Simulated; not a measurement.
A run. Input:

Input:
```yaml
crystal:
  lattice:
    - [3.0749579894, 0.0, 0.0]
    - [-1.5374789947, 2.6629917344, 0.0]
    - [0.0, 0.0, 4.8914060071]
  atoms:
    - { symbol: N, position: [0.0, 0.0, 0.0] }
    - { symbol: Ta, position: [0.3333333333, 0.6666666667, 0.2565028825] }
    - { symbol: Ta, position: [0.6666666667, 0.3333333333, 0.7434971175] }
kpoints:
  mp_grid: { grid: [15, 15, 9] }
  band_path:
    path:
      - [[0.0, 0.0, 0.0], [0.5, 0.0, 0.0], [0.3333333333, 0.3333333333, 0.0], [0.0, 0.0, 0.0], [0.0, 0.0, 0.5], [0.5, 0.0, 0.5], [0.3333333333, 0.3333333333, 0.5], [0.0, 0.0, 0.5]]  # Γ-M-K-Γ-A-L-H-A
      - [[0.5, 0.0, 0.5], [0.5, 0.0, 0.0]]  # L-M
      - [[0.3333333333, 0.3333333333, 0.5], [0.3333333333, 0.3333333333, 0.0]]  # H-K
    npoints: 12
hamiltonian:
  xc: r2scan
  pseudopotentials: { kind: paw }
scf:
  n_extra_bands: 8
  convergence: { dr2_threshold: 0.0000000001 }
  occupations: { method: gaussian, width: 0.05 }
checkpoint: { write: metal.run }
output:
  forces: true
  stress: true
  eigenvalues: true
  cutoff_correction: 700 eV
  dos:
    e_range: [-15.0, 12.0]
    de: 0.05
    nscf_kmesh: { grid: [23, 23, 13] }
    projected: { site_lists: { cell: [N, Ta] } }
```

Output (shortened):

```
Pseudopotential: N, paw, valence charge 5
Pseudopotential: Ta, paw, valence charge 13
Functional definition: r2SCAN
Crystal: 3 atoms, lattice volume = 40.054 Å³
Basis set: ecut = 500 eV, 1013 PW (Γ), exchange–correlation on 96×96×144 points (64 copies of the dense FFT grid, shifted against one another)
Bands: 24, of which v1, the nominal top of the filled ones, is band 16 counted from 1 (15 counted from 0)
Symmetry: 12 space group operations
Space group: P-3m1 (ITA 164), of the structure as read, at distance tolerance 3.4e-5 Å
k-points: 211 of 2025
SCF iter   1: F=—  HF=-20276.110801 eV  |F-HF|=—  |Δ(HF+E_count)|=         —  Δρ=8.28e-3  dr2=1.64e-2  dr2_τ=1.51e-1  ethr=1.77e-3  ⟨swp⟩=6.0  Hψ=24116  notcnv=0  defer=17
preconditioner: auto → Kerker (q_TF=auto, 2.614 Å⁻¹)
SCF iter   2: F=—  HF=-20276.188803 eV  |F-HF|=—  |Δ(HF+E_count)|=   7.80e-2  Δρ=6.12e-3  dr2=1.17e-2  dr2_τ=5.66e-4  ethr=5.28e-5  ⟨swp⟩=2.0  Hψ=9775  notcnv=0  defer=353
SCF iter   3: F=—  HF=-20276.190722 eV  |F-HF|=—  |Δ(HF+E_count)|=   1.92e-3  Δρ=4.31e-3  dr2=7.14e-3  dr2_τ=1.63e-3  ethr=3.77e-5  ⟨swp⟩=2.0  Hψ=7719  notcnv=0  defer=353
SCF iter   4: F=—  HF=-20276.189670 eV  |F-HF|=—  |Δ(HF+E_count)|=   1.05e-3  Δρ=1.93e-3  dr2=1.49e-3  dr2_τ=1.04e-4  ethr=2.30e-5  ⟨swp⟩=1.5  Hψ=4914  notcnv=0  defer=353
SCF iter   5: F=—  HF=-20276.189444 eV  |F-HF|=—  |Δ(HF+E_count)|=   2.26e-4  Δρ=2.31e-4  dr2=2.15e-5  dr2_τ=9.96e-7  ethr=4.80e-6  ⟨swp⟩=2.0  Hψ=5879  notcnv=0  defer=353
SCF iter   6: F=—  HF=-20276.189455 eV  |F-HF|=—  |Δ(HF+E_count)|=   1.10e-5  Δρ=5.84e-5  dr2=1.61e-6  dr2_τ=1.08e-7  ethr=6.94e-8  ⟨swp⟩=2.0  Hψ=6297  notcnv=0  defer=353
SCF iter   7: F=—  HF=-20276.189458 eV  |F-HF|=—  |Δ(HF+E_count)|=   2.63e-6  Δρ=3.47e-5  dr2=4.96e-7  dr2_τ=3.03e-8  ethr=5.19e-9  ⟨swp⟩=2.0  Hψ=6102  notcnv=0  defer=353
SCF iter   8: F=—  HF=-20276.189458 eV  |F-HF|=—  |Δ(HF+E_count)|=   4.95e-8  Δρ=8.31e-6  dr2=2.59e-8  dr2_τ=1.88e-9  ethr=1.60e-9  ⟨swp⟩=2.0  Hψ=6207  notcnv=0  defer=353
SCF iter  10: F=-20276.189458 eV  HF=-20276.189458 eV  |F-HF|=3.64e-12  |Δ(HF+E_count)|=   1.25e-9  Δρ=2.38e-7  dr2=1.38e-11  dr2_τ=1.94e-12  ethr=1.00e-12  ⟨swp⟩=9.2  Hψ=23804  notcnv=0
SCF 1 converged in 10 iterations: F = -20276.189458 eV  dr2 = 1.38e-11
NSCF: frozen V_eff on 111 k-points
NSCF: frozen V_eff on 656 k-points
SCF converged after 10 iterations
Free energy (F): -20276.189458 eV
Harris-Foulkes:  -20276.189458 eV  (|F-HF|=3.64e-12)
Internal energy: -20276.188300 eV  (E = F + TS)
E sigma→0 (E₀):  -20276.188879 eV
Entropy (-TS):   -0.001158 eV (-0.386 meV/atom)
Estimated correction to a cutoff of 700 eV: -0.008806 eV
Fermi energy:    20.037527 eV
--- Per-component energies (eV) ---
  E_band       = -196.372892
  E_kinetic    = 868.292940
  E_local      = -1219.391890  (includes V_loc(G=0)·N_el)
  E_nonlocal   = 73.642000
  E_hartree    = 422.716511
  E_xc         = -470.130793
  E_vxc        = -530.420151  (∫ρ·V_xc dr)
  E_paw        = -16975.063299  (= ΣΔE_a)
  E_vpaw       = -260.927550  (= ΣTr[D̂ρ^β])
  E_aug_tail   = 0.000182  (compensation charges beyond the density's cutoff)
  E_vtau       = 26.998479  (kinetic-family band-sum trace: ∫τ·v_τ [+ j·A + Jᵃ·Aᵃ] dr)
  E_ewald      = -2974.711825
  E_core_change = -1.542125  (= ΣΔE_core)
  E_smearing   = -0.001158  (= −TS)
  E_closure    = 0.000000  (closes the sum)
  Σ components = -20276.189458   (vs F -20276.189458, Δ=0.00e0)
  [band-id]    e_kinetic+e_local+e_nonlocal+2·e_hartree+e_vxc+e_vpaw+e_augmentation_tail+e_vtau = -196.372969   (vs E_band -196.372892, Δ=-7.72e-5)
--- Forces (eV/Å), atoms counted from 1 ---
  atom   1  N      0.00000000     0.00000000     0.00000000
  atom   2  Ta     0.00000000     0.00000000    -0.00001363
  atom   3  Ta     0.00000000     0.00000000     0.00001363
  max |Σ_I F_I| component: 3.70e-17 eV/Å
--- Stress (GPa, compression-positive) ---
        0.001092       0.000000       0.000000
        0.000000       0.001092       0.000000
        0.000000       0.000000      -0.001321
  P = ⅓ Tr σ = 0.0003 GPa (0.003 kbar)
--- Band table (eV; the first three rows and the last of 211) ---
  k-point 0: bands = ["-50.5128", "-50.4268", "-16.9606", "-16.1306", "-16.1306", "-16.0061", "-16.0061", "-15.9244", "1.4113", "11.1402", "13.6946", "13.6946", "14.5962", "19.2392", "19.8299", "19.8299", "20.1490", "20.5449", "20.5449", "21.2211", "21.2211", …
  k-point 1: bands = ["-50.5103", "-50.4293", "-16.9317", "-16.1272", "-16.1272", "-16.0096", "-16.0096", "-15.9582", "1.4376", "11.0456", "13.6720", "13.6720", "14.7694", "18.9268", "19.7051", "19.7051", "20.4771", "20.6004", "20.6004", "21.5022", "21.5022", …
  k-point 2: bands = ["-50.5031", "-50.4367", "-16.8475", "-16.1173", "-16.1173", "-16.0545", "-16.0195", "-16.0195", "1.5049", "10.8263", "13.6167", "13.6167", "15.2281", "18.4053", "19.4118", "19.4118", "20.9811", "20.9811", "21.0087", "22.0077", "22.0077", …
  k-point 210: bands = ["-50.4189", "-50.4189", "-16.7175", "-16.7175", "-16.6085", "-16.5333", "-16.0978", "-16.0978", "2.3530", "11.9371", "11.9371", "13.2164", "17.2008", "17.8275", "17.8275", "20.8706", "21.0092", "21.0092", "24.1972", "24.1972", …
```

Cost: about 80 core-seconds (a rough figure) on shared cores.

Symmetry was held in the r²SCAN relaxation; of distortions, only those at the zone centre were tested. The run is not spin-polarised. The volume moved by 19 % from the start of the relaxation. With an odd number of electrons in the cell and no spin polarisation, the count alone makes it a metal. Scalar-relativistic: spin–orbit coupling is off unless named, which matters more the heavier the elements.

Potentials: the later of the program's two PAW sets.

The program is a plane-wave DFT code.
